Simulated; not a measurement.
Pressure gauges and gaskets: equation-of-state parameters at work

A short materials screen. Bulk modulus and its pressure derivative give the pressure that a small compression needs; a soft, simple solid makes a sensitive pressure gauge, a stiff one a good anvil or seat.

Si serves as the reference. Hydrostatic compression by 3 % of the volume (V₀/V = 1.0309), no change of phase.

Data:

Methods, by column: B₀, B₀′: r²SCAN, Birch–Murnaghan fit of energy against volume; volume per atom: r²SCAN, relaxed cell.

Working rules: linear estimate = B₀ × compression; P = (B₀/B₀′)[(V₀/V)^B₀′ − 1]; modulus under load = B₀ + B₀′P; relative pressure = P/P_ref.

```tsv
crystal	B₀ (GPa)	B₀′	V (Å³/atom)	linear estimate (GPa)	Murnaghan pressure (GPa)	modulus there (GPa)	pressure (relative)
CsAu (CsCl type)	13.9	5.0	39.04	0.42	0.4569	16.2	0.145
Si (diamond type), reference	96.8	4.2	20.17	2.9	3.142	110	1.00
TiGa3 (I4/mmm, tI8)	112	4.5	15.44	3.4	3.653	128	1.16
TiAl3 (Cu3Au type)	116	4.0	15.47	3.5	3.754	131	1.19
AuCu (P4/mmm)	158	5.4	14.52	4.7	5.226	186	1.66
YPt2 (Fd-3m, cF24)	178	4.9	18.63	5.3	5.842	207	1.86
```

Runs started from generated or typed cells of the structure named: Si. Whether these are the forms stable at ambient conditions was not checked: CsAu (CsCl type); TiGa3 (I4/mmm, tI8); YPt2 (Fd-3m, cF24). No claim is made that these are known or stable phases: TiAl3 (Cu3Au type). Over 15 meV/atom above the lowest phase of their formula at hand: TiAl3 (Cu3Au type) (23 meV/atom, r²SCAN). Spin–orbit coupling is left out unless named.

Worked example:

The steps for CsAu (CsCl type):

1. linear estimate: 13.9 × 3/100 = 0.42 GPa
2. P = (13.9/5.0) × (1.0309^5.0 − 1) = 0.4569 GPa
3. modulus there: 13.9 + 5.0 × 0.4569 = 16.2 GPa
4. relative pressure: 0.4569/3.142 = 0.145

Arithmetic for Si:

linear estimate: 96.8 × 3/100 = 2.9 GPa; P = (96.8/4.2) × (1.0309^4.2 − 1) = 3.142 GPa; modulus there: 96.8 + 4.2 × 3.142 = 110 GPa.

Result:

Ranking by relative pressure, highest first: YPt2 (Fd-3m, cF24) (1.86 ± 0.094), AuCu (1.66 ± 0.084), TiAl3 (Cu3Au type) (1.19 ± 0.060) ≈ TiGa3 (I4/mmm, tI8) (1.16 ± 0.059), Si (1.00 ± 0.050), CsAu (CsCl type) (0.145 ± 0.0073). The ± follows from allowances picked for this note (B₀ 5 %, B₀′ 0.4), carried to first order and added in quadrature, each row's own inputs moving alone; ≈ joins neighbours closer than their two ± added in quadrature.

The usual expectation is that B₀ falls with volume per atom (a modulus is an energy per volume, so compact lattices are stiff). These rows show that weakly (rank correlation −0.60 over 6 rows); without YPt2 (Fd-3m, cF24) it is −0.90.

Caveats:

B₀′ is the least certain number of such a fit, often by half a unit. Where several phases of a formula are at hand, those over 0.1 eV/atom above the lowest were not drawn (by r²SCAN where it compared them, else by the largest value; a layered or molecular lowest phase counts only with a dispersion term); other phases could lie lower still. Values belong to the structures named, which need not be the stable ones; other polymorphs differ. Rows were sampled with a lean to familiar crystals, related or not, whatever their agreement with measurement; tables with many equal figures were not kept. Limits of the draw: no layered crystals, B₀′ of 2 to 8; no unfamiliar magnets, and cubic perovskites only if shown or known to be stable. As a rule kept out of such tables: 4f compounds, open-shell compounds run without a Hubbard term, cells found unstable in the tests at hand, cells close to a higher symmetry, and runs set to a pressure or over 12 % in volume from the crystal's fullest run.
